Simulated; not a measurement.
# BiTe under strain: Bi-209 nuclear quadrupole resonance

Cell: an entry of the Crystallography Open Database (COD), relaxed with PBE at fixed cell and then changed (z stretched by 2 %, ions relaxed).

```
Bi Te
1.0
     0.00000    3.23500    3.29970
     3.23500    0.00000    3.29970
     3.23500    3.23500    0.00000
Bi Te
1 1
Direct
  0.00000 0.00000 0.00000
  0.50000 0.50000 0.50000
```

Sites (sets of like atoms) are named by element and the number of their first atom in this list.

All values are calculated (DFT, PBE, plane waves and PAW, scalar-relativistic, 420 eV cutoff, Γ-centred 13×13×13 k-points, Fermi–Dirac smearing 0.05 eV), not measured.

Bi-209: I = 9/2, Q = -516.0 mb (year-2017 value). Static lattice, zero field.

**Question.** The simulated lines lie at 2.35, 4.71, 7.06, 9.42 MHz. What are |C_Q|, η and |V_zz| at Bi?

**Answer.** For I = 9/2 and η = 0 the lines are |C_Q|/24 times 1, 2, 3 and 4; η shifts the lowest up most. Here |C_Q| = 56.5 MHz, η = 0.00 and |V_zz| = 4.53 × 10²¹ V/m². The calculation gives V_zz negative; the lines don't show the sign. The site has 6 Te at 3.23–3.30 Å.

An axis of threefold or higher order runs through Bi, so V_zz lies along it and η is zero.

With no gap above 0.1 eV, as in a metal, the gradients can converge slowly in k. Spin–orbit coupling is left out, which by the program's warning shifts gradients at and beside heavy atoms such as Bi by some per cent, and by up to a factor of two. Newer work puts Q(²⁰⁹Bi) near −420 mb, which would lower these couplings by about a fifth.

The relaxation (1 step) took 17 s of wall time (15 s of CPU time) and 0.61 GiB at its peak, on 1 thread of Intel Xeon Platinum 8488C (Sapphire Rapids) (x86_64; 16 cores open to the job, memory cap 3.0 GiB, no GPU), a shared host with a load of 0.3 a core.
